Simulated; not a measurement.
Space group Fm-3m (No. 225); a = b = c = 3.2352 Å, α = β = γ = 90.00°

```tsv
atom	site	symmetry	x	y	z
C	4a	m-3m	0.0000	0.0000	0.0000
```

**Question.** Which reflections appear in the electron diffraction pattern down [1 -1 0]?

**Answer.** one of each Friedel pair, out to 0.87 1/Å (kinematic intensities, thin crystal, no double diffraction; above 0.5 % of the strongest):

```csv
hkl,g (1/Å),d (Å),I (%)
111,0.535,1.868,100
1 1 -1,0.535,1.868,100
002,0.618,1.618,69
220,0.874,1.144,23
```

Relaxed structure: PBE+D3(BJ), not spin-polarised. These elements were put into this structure type; it need not be a real phase. Worked out with spglib and pymatgen to 0.01 Å.
